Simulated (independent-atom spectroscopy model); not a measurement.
# Angle-resolved photoemission from 3.5 nm AlAs on Si

Simulated: angle-resolved photoelectron peak ratio of a uniform film on a substrate, with effective attenuation lengths from TPP-2M inelastic mean free paths (nominal band gaps) corrected for elastic scattering by the single-scattering albedo, Dirac-Hartree-Slater cross sections, magic-angle geometry in the dipole approximation. Angles are from the surface normal. Film AlAs (3.73 g/cm³) on Si (2.33 g/cm³), photon energy 1486.7 eV, peaks As 3p3/2 (film) and Si 2s (substrate).

Attenuation lengths: 2.56 nm for the film peak in the film, 2.55 nm for the substrate peak in the film and 2.75 nm in the substrate.

The ratio is R = R∞·[1 − exp(−d/(L_f cos θ))]/exp(−d/(L_s cos θ)), with L_f and L_s the first two lengths and R∞ = 1.155 the ratio of the bulk signals, which holds the third.

```tsv
emission angle (°)	film/substrate ratio
0	3.39
10	3.49
20	3.81
30	4.47
40	5.76
45	6.87
50	8.59
55	11.5
```
